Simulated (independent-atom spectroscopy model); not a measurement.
Calculated for a thin film: kinematic factor at the mean atomic weight, Rutherford cross section in the laboratory frame with L'Ecuyer screening, area = atoms × cross section. Energy loss, isotope splitting and nuclear resonances are left out, resolution is ideal, and atoms about as light as the ion give no peak. Conditions: 2 MeV ⁴He ions, scattering angle 170°.

Q: Which composition gives this spectrum?

```
energy (keV)  relative intensity
        1668                30.1
        1722                44.1
        1741               100.0
```

In this model the signal per atom, relative to the largest, is 0.602 for the peak at 1668, 0.882 for the peak at 1722, 1.00 for the peak at 1741.

A. SrIn₄Pd
B. Sr₂InPd₂
C. SrIn₂Pd
D. SrInPd

A: C. Assignments: 1668 Sr, 1722 Pd, 1741 In. Intensity over signal per atom gives Sr 30.1/0.602 ≈ 50, Pd 44.1/0.882 ≈ 50, In 100.0/1.00 ≈ 100, in the ratio 1 : 1 : 2.
